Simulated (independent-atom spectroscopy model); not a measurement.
## X-ray reflectivity of CeO₂ / La₂O₃ / Bi₂Se₃ / V / GaAs

Simulated: specular X-ray reflectivity by Parratt recursion with Névot-Croce roughness and Henke factors; no beam divergence or background; θ is the grazing angle of incidence, not 2θ. Photon energy 17479.3 eV; layers from the top.

```csv
layer,density (g/cm³),thickness (nm),roughness of its top (nm)
CeO₂,6.62,3.6,0.12
La₂O₃,6.01,1.83,0.3
Bi₂Se₃,6.01,4.14,0.61
V,6,11.3,0.9
GaAs,5.32,substrate,0.87
```

```csv
θ (°),log₁₀ R
0.07,-0.02
0.09,-0.03
0.11,-0.04
0.13,-0.07
0.15,-0.20
0.17,-1.00
0.19,-1.12
0.21,-1.15
0.23,-1.43
0.25,-1.66
0.27,-1.76
0.29,-1.93
0.31,-2.24
0.33,-2.50
0.35,-2.52
0.37,-2.53
0.39,-2.65
0.41,-2.79
0.43,-2.84
0.45,-2.86
0.47,-2.96
0.49,-3.14
0.51,-3.30
0.53,-3.34
0.55,-3.37
0.57,-3.45
0.59,-3.55
0.61,-3.61
0.63,-3.62
0.65,-3.67
0.67,-3.75
0.69,-3.84
0.71,-3.87
0.73,-3.88
0.75,-3.90
0.77,-3.94
0.79,-3.97
0.81,-3.98
0.83,-4.00
0.85,-4.04
0.87,-4.10
0.89,-4.15
0.91,-4.19
0.93,-4.24
0.95,-4.30
0.97,-4.36
0.99,-4.42
1.01,-4.47
1.03,-4.52
1.05,-4.57
1.07,-4.62
1.09,-4.67
1.11,-4.71
1.13,-4.74
1.15,-4.77
1.17,-4.80
1.19,-4.82
1.21,-4.84
1.23,-4.86
1.25,-4.88
```

The reflectivity stays below one half from 0.17° on. Away from its ends the grid shows no minima deeper than 0.02 in log₁₀ R, and log₁₀ R is -4.9 at 1.25°.
